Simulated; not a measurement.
The relaxed structure here is a generated cell of Bi: the first start was made by placing the elements on the sites of a structure type, and the end was not matched to a known phase here, so it may be hypothetical. Known forms of Bi include space group No. 166.

The end point of a relaxation of Bi. Space group P6₃/mmc (No. 194). The numbers are results of PBEsol (plane waves to 420 eV, PAW, scalar-relativistic), not measurements.

```cif
data_Bi4
_chemical_formula_sum 'Bi4'
_space_group_name_H-M_alt 'P63/mmc'
_space_group_IT_number 194
_space_group_name_Hall '-P 6c 2c'
_cell_length_a 4.38750
_cell_length_b 4.38750
_cell_length_c 10.34884
_cell_angle_alpha 90.000
_cell_angle_beta 90.000
_cell_angle_gamma 120.000
loop_
_atom_site_label
_atom_site_type_symbol
_atom_site_symmetry_multiplicity
_atom_site_Wyckoff_symbol
_atom_site_fract_x
_atom_site_fract_y
_atom_site_fract_z
_atom_site_occupancy
Bi1 Bi 4 f 0.66667 0.33333 0.08019 1
```

```json
{
 "volume_per_atom": "43.13 Å³",
 "band_gap": "zero (metallic)",
 "Density of states at the Fermi level": "about 0.30 states/eV/atom (0.05 eV Fermi–Dirac broadening, 12×12×5 k-mesh)",
 "shortest_distances": "Bi–Bi 3.03 Å",
 "k-mesh": "12×12×5"
}
```

Band energies at high-symmetry points (eV from the Fermi level; labels of this space group; no spin-orbit coupling), from −5 eV up to 1.6 eV:

```
point                                                 energies
-----  -------------------------------------------------------
Γ      -2.65 -0.92 -0.92 -0.82 -0.53 -0.53 1.00 1.26 1.57 1.57
M               -4.21 -3.15 -2.98 -2.29 -1.91 -1.09 -0.04 0.51
K           -3.97 -3.55 -3.36 -3.36 -1.60 -1.60 0.10 1.37 1.37
A                -1.68 -1.68 -0.75 -0.75 -0.75 -0.75 0.94 0.94
L                -3.76 -3.76 -2.30 -2.30 -2.12 -2.12 0.87 0.87
H                -3.78 -3.78 -3.11 -3.11 -2.14 -2.14 0.89 0.89
```

No spin polarisation in the result.

The run could not lose the symmetry of its start, so the end can be a saddle point.

It was reached from a disturbed copy of a P6₃/mmc (No. 194) cell, against which it lies -0.19 eV/atom.
